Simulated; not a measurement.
CdGaO$_{3}$ in space group P4mm (No. 99; Ga on 1b, Cd on 1a, O on 2c, O on 1b) at seven volumes, the unnamed program at the LDA level (PAW), shape and atoms relaxed at each. One row is withheld.

```csv
V (Å³/atom),P (GPa)
10.613,15.44
10.963,9.46
11.313,?
11.663,0.00
12.013,-3.68
12.363,-6.76
12.713,-9.28
```

Fit the shown pressures and predict the withheld one.

Third-order Birch–Murnaghan: P = (3/2)B₀(x^(7/2) − x^(5/2))[1 + (3/4)(B′ − 4)(x − 1)] with x = (V₀/V)^(2/3). Least squares on the six rows gives V₀ = 11.662 Å³/atom, B₀ = 131.8 GPa, B′ = 4.63. At V = 11.313, x = 1.0205 and P = 4.30 GPa. The run itself gave 4.35 GPa.

The start of the workflow was typed in or built on a structure type; neither database checked (COD, Materials Project) lists it. Its standing as an ambient phase is unchecked. The cell was relaxed with LDA under the symmetry of its start; its stability against distortions is not shown here. The cell is a hypothetical one of the tetragonal PbTiO₃ type. It holds an odd number of valence electrons (51), and no starting magnetic moments were set.

Potentials: the earlier of the program's two PAW sets. The files were generated under PBE; for other functionals the program regenerates the frozen cores, and for LDA and PBEsol the local potential too.
